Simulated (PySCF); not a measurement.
**What different calculations give for CF2 (SMILES F[C]F)**

**Molecular properties.** Dipole moment: 0.57 D (CAM-B3LYP/def2-TZVPD, PySCF) [1]. Dipole moment: 0.49 D (M06-2X/def2-TZVPD, PySCF) [1]. Dipole moment: 0.73 D (PBE/def2-TZVPD, PySCF) [1]. Dipole moment: 0.61 D (PBE0/def2-TZVPD, PySCF) [1]. Highest occupied level: -10.49 eV (CAM-B3LYP/def2-TZVPD, PySCF) [1]. Highest occupied level: -10.43 eV (M06-2X/def2-TZVPD, PySCF) [1]. Highest occupied level: -7.26 eV (PBE/def2-TZVPD, PySCF) [1]. Highest occupied level: -8.89 eV (PBE0/def2-TZVPD, PySCF) [1]. Mean static polarisability: 16.6 bohr³ (CAM-B3LYP/def2-TZVPD, PySCF) [1]. Mean static polarisability: 16.2 bohr³ (M06-2X/def2-TZVPD, PySCF) [1]. Mean static polarisability: 17.8 bohr³ (PBE/def2-TZVPD, PySCF) [1]. Mean static polarisability: 16.6 bohr³ (PBE0/def2-TZVPD, PySCF) [1]. Orbital gap: 9.34 eV (CAM-B3LYP/def2-TZVPD, PySCF) [1]. Orbital gap: 9.22 eV (M06-2X/def2-TZVPD, PySCF) [1]. Orbital gap: 3.61 eV (PBE/def2-TZVPD, PySCF) [1]. Orbital gap: 6.50 eV (PBE0/def2-TZVPD, PySCF) [1].

[1] gas phase, geometry B3LYP-D3(BJ)/def2-TZVP.

Each value carries the errors of the level beside it; levels differ from row to row.
